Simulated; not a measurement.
Starting cell, ZrS2 (CdI2 type):

```yaml
crystal:
  lattice:
    - [3.67430, 0.00000, 0.00000]
    - [-1.83715, 3.18204, 0.00000]
    - [0.00000, 0.00000, 5.86030]
  atoms:
    - { symbol: Zr, position: [0.00000, 0.00000, 0.00000] }
    - { symbol: S, position: [0.33333, 0.66667, 0.24615] }
    - { symbol: S, position: [0.66667, 0.33333, 0.75385] }
```

In this cell atom 3 (S, nearest neighbour Zr at 2.565 Å; its periodic images, 3.7 Å or more away, move with it) is moved by s towards the nearest neighbour, unit vector (-0.716, -0.413, 0.562); all other atoms and the cell stay fixed.

All values below come from r2SCAN+rVV10 (plane waves to 500 eV, PAW, scalar-relativistic). k mesh 8×8×5 (Γ-centred), Fermi-Dirac smearing 0.05 eV. The energy includes the smearing's −TS. ZrS2 is run without spin polarisation. ZrS2 was relaxed with its symmetry unable to fall. ΔE is measured from the undisplaced structure.

```json
[
 {"s (Å)": "-0.260", "ΔE (meV/cell)": "157"},
 {"s (Å)": "-0.208", "ΔE (meV/cell)": "106"},
 {"s (Å)": "-0.156", "ΔE (meV/cell)": "64"},
 {"s (Å)": "-0.104", "ΔE (meV/cell)": "30"},
 {"s (Å)": "-0.052", "ΔE (meV/cell)": "8"},
 {"s (Å)": "0.000", "ΔE (meV/cell)": "0"},
 {"s (Å)": "0.052", "ΔE (meV/cell)": "9"},
 {"s (Å)": "0.104", "ΔE (meV/cell)": "40"},
 {"s (Å)": "0.156", "ΔE (meV/cell)": "97"},
 {"s (Å)": "0.208", "ΔE (meV/cell)": "withheld"},
 {"s (Å)": "0.260", "ΔE (meV/cell)": "313"}
]
```

Q: Fit a polynomial form (powers 2, 3, 4) to the given rows and predict ΔE at s = 0.208.

A: Least squares on the 10 given rows: ΔE = (3201)·s² + (4436)·s³ + (4063)·s⁴, in meV/cell with s in Å; root-mean-square residual 0.2 meV/cell. At 0.208 the fit gives 186 meV/cell; the calculation gives 185 meV/cell, so the interpolation is off by 1 (+0.5 %). The quadratic term alone would give 138 meV/cell.

(A displaced cell: forces are minus the slopes of the energy, force constants its curvatures, and phonons follow from these.)
